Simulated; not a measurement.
# Notes on a calculation: PaNiGe in the BaPtSb-type structure

Method: PBEsol, scalar-relativistic; collinear spin; PAW, 420 eV, 10×10×8 k-mesh, Gaussian smearing of 0.05 eV; PAW files: the program's generated set soft_2.

The start was a prototype's sites filled with these elements, not a measured cell.

Starting cell:

```
CELL_PARAMETERS angstrom
4.00089 0.00000 0.00000
-2.00045 3.46487 0.00000
0.00000 0.00000 4.30879
ATOMIC_POSITIONS crystal
Pa 0.00000 0.00000 0.00000
Ni 0.66667 0.33333 0.50000
Ge 0.33333 0.66667 0.50000
```

Starting moments (μB, in the order of the atoms): 2.0, 0.8, 0.0.

The runs in order:

| run | level | k-mesh | kind | V (Å³/atom) | P (GPa) | E − E(final) (meV/atom) | gap on the mesh (eV) | largest moment (μB) |
| --- | --- | --- | --- | --- | --- | --- | --- | --- |
| 1 | PBEsol | 6×6×4 | fixed cell | 19.91 | -10.6 | – | metal | 0.39 |
| 2 | PBEsol | 6×6×4 | shape and atoms relaxed, volume fixed | 19.91 | -13.5 | – | metal | 0.00 |
| 3 | PBEsol | 6×6×4 | shape and atoms relaxed, volume fixed | 18.91 | -8.5 | – | metal | 0.00 |
| 4 | PBEsol | 6×6×4 | shape and atoms relaxed, volume fixed | 17.97 | -2.0 | – | metal | 0.00 |
| 5 | PBEsol | 6×6×4 | shape and atoms relaxed, volume fixed | 17.73 | 0.0 | – | metal | 0.00 |
| 6 | PBEsol | 10×10×8 | shape and atoms relaxed, volume fixed | 17.73 | -0.1 | 0.0 | metal | 0.00 |
| 7 | PBEsol | 10×10×8 | shape and atoms relaxed, volume fixed | 17.66 | 0.4 | 0.1 | metal | 0.00 |
| 8 | PBEsol | 10×10×8 | shape and atoms relaxed, volume fixed | 17.71 | 0.0 | 0.0 | metal | 0.00 |

At this volume the pressure is -0.03 GPa.

The final structure (symmetry read at 0.01 Å). The structure is hexagonal, space group P-6m2 (No. 187). Conventional cell: a = 4.078 Å, b = 4.078 Å, c = 3.689 Å, α = 90.00°, β = 90.00°, γ = 120.00°. Pa (site symmetry -6m2) has 6 Ni at 2.99 Å and 6 Ge at 2.99 Å as nearest neighbours. Around Ni (site symmetry -6m2) lie 3 Ge at 2.35 Å. Ge (site symmetry -6m2) is surrounded by 3 Ni at 2.35 Å. (Neighbours are counted to 15 % beyond the shortest distance.)

- At the final geometry the gap, band path included, is zero (metallic) and no site carries a moment.
- The runs in the table took roughly 17 core-minutes.

**Why it comes out so.**

With 45 valence electrons in the calculation's cell and no magnetic order, the bands, two electrons each, can't all be full or empty: band theory demands a metal. (Only strong correlation, outside this picture, could make a Mott insulator of it.)

These numbers lack spin–orbit coupling. The starting moments died out; a magnetic state reached from other starts isn't excluded.
